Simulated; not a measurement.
The relaxed structure here is a generated cell of Ni: the first start was made by placing the elements on the sites of a structure type, and the end was not matched to a known phase here, so it may be hypothetical. Known forms of Ni include space group No. 225.

One stationary structure of Ni. Space group Im-3m (No. 229), bcc (W type). All values below come from PBEsol (plane waves to 420 eV, PAW, scalar-relativistic).

Space group Im-3m (No. 229); a = 2.7556 Å, b = 2.7556 Å, c = 2.7556 Å, α = 90.00°, β = 90.00°, γ = 90.00°

```csv
atom,site,symmetry,x,y,z
Ni,2a,m-3m,0.0000,0.0000,0.0000
```
(The calculation used a cell of 1 atom; values per cell refer to that cell.)

* **Volume per atom**: 10.46 Å³
* **Band gap**: zero (metallic)
* **Density of states at the Fermi level**: about 1.6 states/eV/atom (0.05 eV Fermi–Dirac broadening, 24×24×24 k-mesh)
* **Magnetic moment**: net 0.52 μB/atom, ferromagnetic
* **Shortest distances**: Ni–Ni 2.39 Å
* **k-mesh**: 24×24×24

Spin state reached: ferromagnetic (net 0.52 μB/atom), from parallel starting moments; other spin orders were not run from this start.

The run could not lower the symmetry of its start; a shaken copy of this end point relaxes with PBEsol to P6₃/mmc (No. 194), 0.08 eV/atom lower.
